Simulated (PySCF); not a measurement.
A molecule has these computed properties:

dipole moment (PBE/def2-TZVPD, PySCF; gas phase, geometry PBE0-D3(BJ)/def2-TZVP): 0.45 D
orbital gap (PBE/def2-TZVPD, PySCF; gas phase, geometry PBE0-D3(BJ)/def2-TZVP): 3.31 eV
highest occupied level (PBE/def2-TZVPD, PySCF; gas phase, geometry PBE0-D3(BJ)/def2-TZVP): -7.59 eV
highest occupied level (CAM-B3LYP/def2-TZVPD, PySCF; gas phase, geometry PBE0-D3(BJ)/def2-TZVP): -10.59 eV
mean static polarisability (CAM-B3LYP/def2-TZVPD, PySCF; gas phase, geometry PBE0-D3(BJ)/def2-TZVP): 44.1 bohr³
dipole moment (CAM-B3LYP/def2-TZVPD, PySCF; gas phase, geometry PBE0-D3(BJ)/def2-TZVP): 0.71 D
mean static polarisability (PBE/def2-TZVPD, PySCF; gas phase, geometry PBE0-D3(BJ)/def2-TZVP): 45.6 bohr³
orbital gap (CAM-B3LYP/def2-TZVPD, PySCF; gas phase, geometry PBE0-D3(BJ)/def2-TZVP): 8.75 eV

Identify it.
A. H3FTi (SMILES [F][TiH3])
B. F2Y+ (SMILES [F][Y+][F])
C. Cl3Ti (SMILES [Cl][Ti]([Cl])[Cl], multiplicity 2)
D. F3Ti+ (SMILES [F][Ti+]([F])[F])

A, H3FTi (SMILES [F][TiH3]). The others differ: F3Ti+ (SMILES [F][Ti+]([F])[F]) has highest occupied level -17.16 eV (PBE/def2-TZVPD, PySCF; gas phase, geometry PBE0-D3(BJ)/def2-SVP) and mean static polarisability 25.6 bohr³ (PBE/def2-TZVPD, PySCF; gas phase, geometry PBE0-D3(BJ)/def2-SVP); F2Y+ (SMILES [F][Y+][F]) has mean static polarisability 23.8 bohr³ (PBE/def2-TZVPD, PySCF; gas phase, geometry B3LYP-D3(BJ)/def2-TZVP) and highest occupied level -14.47 eV (PBE/def2-TZVPD, PySCF; gas phase, geometry B3LYP-D3(BJ)/def2-TZVP); Cl3Ti (SMILES [Cl][Ti]([Cl])[Cl], multiplicity 2) has dipole moment 0.00 D (PBE/def2-TZVPD, PySCF; gas phase, geometry PBE0-D3(BJ)/def2-SVP) and mean static polarisability 83.5 bohr³ (PBE/def2-TZVPD, PySCF; gas phase, geometry PBE0-D3(BJ)/def2-SVP).
